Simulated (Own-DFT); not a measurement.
# One cell, two functionals

All numbers below are calculated, not measured. They come from Own-DFT, an in-house plane-wave density functional program, since retired, whose code no person has reviewed. Each row is one single-point run on a periodic cell that was not relaxed, without spin or spin-orbit coupling.

Known limits, some of them of some rows only: a neutral cation vacancy leaves holes that likely carry spin, which these runs leave out; odd electron count, so a state with spin may lie lower; not probed for a lower state with spin; forces on such cells moved up to 12 meV/angstrom on a denser k mesh; forces on such cells passed a denser k mesh, each cell not checked; stress not checked against mesh or cutoff.

Each cell was run twice at the same cutoff, k mesh and smearing, with PBE and with PBEsol, on PseudoDojo norm-conserving files made for PBE. Atoms were moved at random from their sites; u is the rms move along one axis. Files made for PBEsol would give a somewhat different change.

```
cell,atoms,volume (Å³/atom),u (Å),cutoff (hartree),P with PBE (GPa),P with PBEsol (GPa),change (GPa)
diamond-structure SiGe in clusters (Ge32Si32),64,21.31,0.034,42,3.03,0.74,-2.29
diamond-structure SiGe in clusters (Ge32Si32),64,21.31,0.029,42,2.97,0.68,-2.29
diamond-structure SiGe in clusters (Ge32Si32),64,21.31,0.060,42,3.65,1.35,-2.30
diamond-structure SiGe with randomly placed atoms (Ge32Si32),64,21.31,0.057,42,3.30,1.01,-2.29
diamond-structure SiGe with randomly placed atoms (Ge32Si32),64,21.31,0.029,42,2.77,0.49,-2.28
diamond-structure SiGe with randomly placed atoms (Ge32Si32),64,21.31,0.028,42,2.79,0.50,-2.29
diamond-structure SiGeSn with randomly placed atoms (Ge40Si16Sn8),64,24.39,0.052,49,1.34,-1.05,-2.39
diamond-structure SiGeSn with randomly placed atoms (Ge40Si16Sn8),64,23.68,0.050,49,3.06,0.54,-2.53
diamond-structure SiGeSn with randomly placed atoms (Ge40Si16Sn8),64,22.75,0.050,49,6.22,?,?
wurtzite AlGaN with randomly placed atoms with one Al vacancy (Al26Ga9N36),71,10.83,0.053,42,7.17,4.02,-3.14
wurtzite AlGaN with randomly placed atoms with one Al vacancy (Al26Ga9N36),71,10.83,0.052,42,5.98,2.85,-3.12
wurtzite AlGaN with randomly placed atoms with one Al vacancy (Al26Ga9N36),71,10.83,0.049,42,5.86,2.73,-3.13
```

## Worked reading

Mean change of pressure by composition, in GPa: Al26Ga9N36, -3.13; Ge5Si2Sn, -2.46; GeSi, -2.29. At a fixed cell PBEsol gives the lower pressure, because it favours a smaller volume than PBE. Here the change varies more between materials than between cells of one material.

## Withheld value

Question: what PBEsol pressure should the Ge40Si16Sn8 cell with the blank give?

Adding the mean change of the cells with its composition, -2.46 GPa, to 6.22 gives 3.8 GPa. The calculation gave 3.51 GPa.
